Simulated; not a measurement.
## BiSbPt2: what symmetry allows forces and stress to be

```
Sb Bi Pt
1.0
     4.11160    0.00000    0.00000
    -2.05580    3.56075    0.00000
     0.00000    0.00000    5.83906
Sb Bi Pt
1 1 2
Direct
  0.33333 0.66667 0.50000
  0.00000 0.00000 0.00000
  0.66667 0.33333 0.71955
  0.66667 0.33333 0.28045
```

Level of theory: DFT PBEsol, scalar-relativistic, plane waves, PAW.

Settings: cutoff 420 eV, Γ-centred mesh 12×12×8 on the computed 4-atom cell, Gaussian smearing of 0.10 eV; no spin polarisation.

This distorted cell has space group P-6m2, with 12 operations.

**Question.** Without a calculation: in which directions can each atom feel a force?

**Answer.** A force must be left unchanged by every operation that keeps its atom in place, so it lies in the space that those operations leave fixed. Atoms that the group maps onto each other feel forces of one size.
```json
{"atom": "Sb1", "site symmetry": "-6m2", "operations at the site": "12", "equivalent to atom": "1", "allowed force (Cartesian)": "none"}
{"atom": "Bi2", "site symmetry": "-6m2", "operations at the site": "12", "equivalent to atom": "2", "allowed force (Cartesian)": "none"}
{"atom": "Pt3", "site symmetry": "3m.", "operations at the site": "6", "equivalent to atom": "3", "allowed force (Cartesian)": "along (0.00, 0.00, 1.00)"}
{"atom": "Pt4", "site symmetry": "3m.", "operations at the site": "6", "equivalent to atom": "3", "allowed force (Cartesian)": "along (0.00, 0.00, 1.00)"}
```

That leaves 1 independent force component of 12. A relaxation in this cell that keeps the symmetry moves the atoms in these directions alone.

**Question.** And the stress tensor?

**Answer.** It must be invariant under the point group, which leaves 2 independent components: yz, xz, xy vanish; xx = yy.

**Question.** Do the computed values obey this?

**Answer.** Yes. Forces (eV/Å):
```
Sb1  0.000  0.000  0.000
Bi2  0.000  0.000  0.000
Pt3  0.000  0.000  2.264
Pt4  0.000  0.000 -2.264
```

Stress (GPa, compression positive, xx yy zz yz xz xy): 3.76 3.76 5.51 0.00 0.00 0.00. The program imposes the same operations on density, forces and stress, so this confirms the analysis and is no independent test of the calculation.

Spin–orbit coupling is left out, which can shift energies with elements as heavy as these.

Time and hardware: the PBEsol single point behind this (4 atoms in its input) took 27 s of wall time on one thread (processor not recorded). The program was a development build.
